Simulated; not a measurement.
A relaxed structure of InAs. Space group Fm-3m (No. 225), rock salt type. Method: r2SCAN (plane waves to 500 eV, PAW, scalar-relativistic).

```cif
data_As4In4
_chemical_formula_sum 'In4 As4'
_space_group_name_H-M_alt 'Fm-3m'
_space_group_IT_number 225
_space_group_name_Hall '-F 4 2 3'
_cell_length_a 5.68378
_cell_length_b 5.68378
_cell_length_c 5.68378
_cell_angle_alpha 90.000
_cell_angle_beta 90.000
_cell_angle_gamma 90.000
loop_
_atom_site_label
_atom_site_type_symbol
_atom_site_symmetry_multiplicity
_atom_site_Wyckoff_symbol
_atom_site_fract_x
_atom_site_fract_y
_atom_site_fract_z
_atom_site_occupancy
In1 In 4 a 0.00000 0.00000 0.00000 1
As1 As 4 b 0.50000 0.50000 0.50000 1
```
(The calculation used a cell of 2 atoms; values per cell refer to that cell.)

| Item | Value |
|---|---|
| Volume per atom | 22.95 Å³ |
| Band gap | zero (metallic) |
| Density of states at the Fermi level | about 0.69 states/eV/atom (0.05 eV Fermi–Dirac broadening, 16×16×16 k-mesh) |
| Shortest distances | As–In 2.84 Å |
| k-mesh | 16×16×16 |

No spin polarisation in the result.

The run could not lose the symmetry of its start.

The relaxed structure has the type that InAs is known to take under pressure; here it was relaxed at zero pressure, from a generated start.
